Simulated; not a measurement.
Relaxed Cu$_{3}$N (ReO3 type, space group Pm-3m):

```yaml
crystal:
  lattice:
    - [3.82697, 0.00000, 0.00000]
    - [0.00000, 3.82697, 0.00000]
    - [0.00000, 0.00000, 3.82697]
  atoms:
    - { symbol: N, position: [0.00000, 0.00000, 0.00000] }
    - { symbol: Cu, position: [0.50000, 0.00000, 0.00000] }
    - { symbol: Cu, position: [0.00000, 0.00000, 0.50000] }
    - { symbol: Cu, position: [0.00000, 0.50000, 0.00000] }
```

These are PBE (plane waves to 420 eV, PAW, scalar-relativistic) values and carry that method's errors. k mesh 7×7×7 (Γ-centred), Fermi-Dirac smearing 0.05 eV. Cu3N is run without spin polarisation. Cu3N was relaxed with its symmetry unable to fall.

One atom of the cell was then moved (with its periodic images), all else fixed, and the forces (eV/Å) came out as:

```
atom      Fx      Fy      Fz
----  ------  ------  ------
N1     0.009   0.710   0.009
Cu2    0.073   0.073  -0.001
Cu3   -0.001   0.073   0.073
Cu4   -0.081  -0.856  -0.081
```

Q: Which atom was moved, and by which vector (Å)?

A: Cu4, by (0.04, 0.04, 0.04), 0.08 Å in all.

(A displaced cell: forces are minus the slopes of the energy, force constants its curvatures, and phonons follow from these.)
